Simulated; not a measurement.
The calculation used DFT PBE, scalar-relativistic, plane waves, PAW. Settings: cutoff 420 eV, Γ-centred meshes spaced at most about 0.3 Å⁻¹, and about 0.25 Å⁻¹ or finer for metals (2π included), Gaussian smearing. No spin polarisation.

Temperature and zero-point effects are left out.

Two relaxed structures of MgSI:

A.

```yaml
crystal:
  lattice:
    - [3.45104, 0.00000, 0.00000]
    - [0.00000, 3.45104, 0.00000]
    - [0.00000, 0.00000, 10.04731]
  atoms:
    - { symbol: Mg, position: [0.00000, 0.00000, 0.00000] }
    - { symbol: S, position: [0.50000, 0.50000, 0.00000] }
    - { symbol: I, position: [0.50000, 0.50000, 0.50000] }
```

B.

```yaml
crystal:
  lattice:
    - [4.23519, 0.00000, 0.00000]
    - [-2.11760, 3.66779, 0.00000]
    - [0.00000, 0.00000, 5.26654]
  atoms:
    - { symbol: Mg, position: [0.00000, 0.00000, 0.50000] }
    - { symbol: S, position: [0.33333, 0.66667, 0.50000] }
    - { symbol: I, position: [0.66667, 0.33333, 0.00000] }
```

Problem. Which is lower in energy, and by how much?

Solution. A is lower, by 82 meV/atom. A has space group P4/mmm (No. 123), 39.9 Å³/atom and no gap on its mesh; B has space group P-6m2 (No. 187), 27.3 Å³/atom and no gap. Counting I or S atoms around Mg (for each partner element, those within 1.25 times its shortest distance or 1.15 times the sum of covalent radii, where it is the nearest in units of that sum or under 1.3; a plus sign parts groups by distance over the sum of covalent radii), A has Mg 4 and B has Mg 3+6. Both come from invented guesses.

No dispersion correction is applied, so the spacing and binding between layers, chains or molecules are poorly described (P4/mmm, P-6m2), and this can change margins and order among such cells. These runs have no spin–orbit coupling, which can matter for I. In P4/mmm, P-6m2 an odd number of electrons in the primitive cell allows no gap without spin; a larger cell or a magnetic state could open one. Cells relaxed within their symmetry can be saddle points.
